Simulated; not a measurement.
TaCu₃Te₄ in space group P-43m (No. 215; Ta on 1a, Cu on 3d, Te on 4e) at seven volumes, r²SCAN (plane waves, PAW), shape and atoms relaxed at each. One row is withheld.

| V (Å³/atom) | P (GPa) |
|---|---|
| 24.095 | ? |
| 24.889 | 2.46 |
| 25.683 | 1.12 |
| 26.478 | 0.00 |
| 27.272 | -0.94 |
| 28.066 | -1.75 |
| 28.861 | -2.34 |

**Question.** Fit the shown pressures and predict the withheld one.

**Answer.** Third-order Birch–Murnaghan: P = (3/2)B₀(x^(7/2) − x^(5/2))[1 + (3/4)(B′ − 4)(x − 1)] with x = (V₀/V)^(2/3). Least squares on the six rows gives V₀ = 26.470 Å³/atom, B₀ = 34.13 GPa, B′ = 5.19. At V = 24.095, x = 1.0647 and P = 4.10 GPa. The run itself gave 4.08 GPa.

The workflow started from a Materials Project entry (that database holds measured and hypothetical structures alike); the Crystallography Open Database copy checked does not list it. Whether it is the stable phase at ambient conditions was not checked. The r²SCAN relaxation kept the symmetry of its start; whether a distortion lowers the energy is not shown. No spin polarisation was allowed. Spin–orbit coupling is left out wherever it is not named.

Potentials: the later of the program's two PAW sets.
